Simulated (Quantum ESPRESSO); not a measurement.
## Band energies of Al$_{2}$O$_{3}$

```
Al2O3
1.0
    5.89640    -1.45374     0.00000
    5.89640     1.45374     0.00000
   -1.36444     0.00000     5.44686
O Al
6 4
Direct
  0.83932   0.83932   0.89099
  0.16068   0.16068   0.10901
  0.50478   0.50478   0.74245
  0.49522   0.49522   0.25755
  0.17349   0.17349   0.56691
  0.82651   0.82651   0.43309
  0.90953   0.90953   0.20435
  0.09047   0.09047   0.79565
  0.65803   0.65803   0.31746
  0.34197   0.34197   0.68254
```

norm-conserving PBEsol (Quantum ESPRESSO, 84 Ry, scalar-relativistic); path XΓY,LΓZ,NΓM,RΓ; energies in eV from the valence-band maximum.

| k (1/Å) | point | band 20 | band 21 | band 22 | band 23 | band 24 | band 25 | band 26 | band 27 |
|---|---|---|---|---|---|---|---|---|---|
| 0.00 | X | -1.72 | -1.62 | -1.06 | -0.95 | -0.37 | 6.71 | 7.93 | 8.47 |
| 0.19 |  | -1.76 | -1.58 | -1.08 | -0.94 | -0.36 | 6.86 | 7.79 | 8.50 |
| 0.56 |  | -1.81 | -1.70 | -0.94 | -0.70 | -0.34 | 6.56 | 7.49 | 8.67 |
| 0.74 |  | -1.77 | -1.75 | -0.77 | -0.61 | -0.31 | 5.72 | 7.49 | 8.26 |
| 1.11 | Γ | -1.50 | -1.03 | -0.64 | -0.53 | -0.29 | 4.66 | 7.34 | 7.58 |
| 1.31 |  | -1.41 | -1.04 | -0.80 | -0.54 | -0.43 | 5.00 | 7.41 | 7.68 |
| 1.69 | Y | -1.85 | -1.25 | -1.10 | -0.65 | -0.47 | 6.57 | 6.77 | 8.12 |
| 1.69 | L | -2.02 | -1.50 | -1.28 | -1.01 | -0.91 | 7.83 | 7.99 | 8.87 |
| 2.10 |  | -1.97 | -1.73 | -1.26 | -0.84 | -0.55 | 7.55 | 7.84 | 8.80 |
| 2.30 |  | -2.01 | -1.78 | -1.05 | -0.67 | -0.46 | 6.86 | 7.77 | 8.77 |
| 2.71 |  | -1.63 | -1.33 | -0.68 | -0.52 | -0.35 | 5.04 | 7.42 | 7.82 |
| 2.92 | Γ | -1.50 | -1.03 | -0.64 | -0.53 | -0.29 | 4.66 | 7.34 | 7.58 |
| 3.38 |  | -1.41 | -1.28 | -1.17 | -0.74 | -0.06 | 6.16 | 7.22 | 7.78 |
| 3.61 | Z | -1.42 | -1.35 | -1.23 | -0.77 | 0.00 | 6.88 | 7.36 | 7.71 |
| 3.61 | N | -2.02 | -1.50 | -1.28 | -1.01 | -0.91 | 7.83 | 7.99 | 8.87 |
| 3.78 |  | -1.95 | -1.54 | -1.40 | -0.97 | -0.76 | 7.81 | 7.95 | 8.83 |
| 3.96 |  | -1.95 | -1.70 | -1.31 | -0.88 | -0.59 | 7.67 | 7.85 | 8.80 |
| 4.31 |  | -2.00 | -1.79 | -0.95 | -0.61 | -0.43 | 6.47 | 7.71 | 8.66 |
| 4.48 |  | -1.86 | -1.68 | -0.78 | -0.52 | -0.41 | 5.64 | 7.55 | 8.21 |
| 4.83 | Γ | -1.50 | -1.03 | -0.64 | -0.53 | -0.29 | 4.66 | 7.34 | 7.58 |
| 5.02 |  | -1.50 | -1.09 | -0.81 | -0.60 | -0.32 | 4.97 | 7.01 | 7.65 |
| 5.38 | M | -1.46 | -1.40 | -1.31 | -0.62 | -0.43 | 6.26 | 6.52 | 6.98 |
| 5.38 | R | -1.72 | -1.62 | -1.06 | -0.95 | -0.37 | 6.71 | 7.93 | 8.47 |
| 5.70 |  | -1.76 | -1.59 | -1.09 | -0.87 | -0.36 | 7.07 | 7.52 | 8.57 |
| 5.86 |  | -1.78 | -1.67 | -1.01 | -0.76 | -0.34 | 6.88 | 7.42 | 8.69 |
| 6.18 |  | -1.77 | -1.69 | -0.73 | -0.60 | -0.31 | 5.49 | 7.46 | 8.12 |
| 6.50 | Γ | -1.50 | -1.03 | -0.64 | -0.53 | -0.29 | 4.66 | 7.34 | 7.58 |

The PBEsol gap is indirect, 4.66 eV, from Z to Γ; the smallest direct gap is 4.95 eV.

Geometry of the Materials Project entry, not relaxed at this level.

This is not the ordinary phase of the substance.
